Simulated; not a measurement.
How the vibrations of SrCd change with volume

Method: DFT PBEsol, scalar-relativistic, plane waves, PAW. Settings: 420 eV plane-wave cutoff, Γ-centred 10×10×10 mesh, Fermi-Dirac smearing of 0.15 eV. No spin polarisation. Phonons by linear response, acoustic sum rule imposed.

Relaxed structure:
```
Sr Cd
1.0
     3.98353    0.00000    0.00000
     0.00000    3.98353    0.00000
     0.00000    0.00000    3.98353
Sr Cd
1 1
Direct
  0.50000 0.50000 0.50000
  0.00000 0.00000 0.00000
```

In a metal, frequencies depend on the k mesh and the smearing, soft modes most.


**Question.** Give the optical frequencies at Γ (cm⁻¹) at the three volumes and the mode Grüneisen parameters.

**Answer.**
| 0.98 V | V | 1.02 V | γ | degeneracy |
| --- | --- | --- | --- | --- |
| 109 | 105 | 101 | 1.78 | 3 |

**Question.** What pressures hold the two strained cells, and what bulk modulus follows?

**Answer.** 0.59 GPa at 0.98 V and -0.53 GPa at 1.02 V, so B = −dP/d ln V ≈ 28 GPa.

Cost: 6 of the runs behind this needed 3.8 to 48 s of wall time each (median 31 s), on one thread of Arm Neoverse V1 or Arm Neoverse V2. The hosts were shared with other jobs. The program was a development build.
